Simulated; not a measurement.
TaW (rock salt) was relaxed and computed twice (plane waves, PAW), once with PBEsol and once with r²SCAN.

```csv
,run 1,run 2
cell,"a = b = c = 5.344 Å, α = β = γ = 90.00°","a = 5.3131 Å, b = 5.3131 Å, c = 5.3131 Å, α = 90.00°, β = 90.00°, γ = 90.00°"
ΔH_f (eV/atom),1.26,1.23
B₀ by P(V) fit (GPa),188,193
```

Task: Which run used which functional?

Result: Run 1 is r²SCAN, run 2 is PBEsol.

Typed or built starts, not in the databases checked: TaW, rock salt. Unstable at this level: TaW, rock salt with r²SCAN; TaW, rock salt with PBEsol. All cells were relaxed under the symmetry of their starts (and spin orders); stability against distortions was not tested throughout. Rows with no word on spin ran without spin polarisation. Scalar-relativistic: spin–orbit coupling is off unless named, which matters more the heavier the elements.

Potentials: the earlier of the program's two PAW sets. The files were generated under PBE; for other functionals the program regenerates the frozen cores, and for LDA and PBEsol the local potential too.

The program is a plane-wave DFT code.

Formation energies count from the lowest solids of the elements computed at the same level, not from gases.
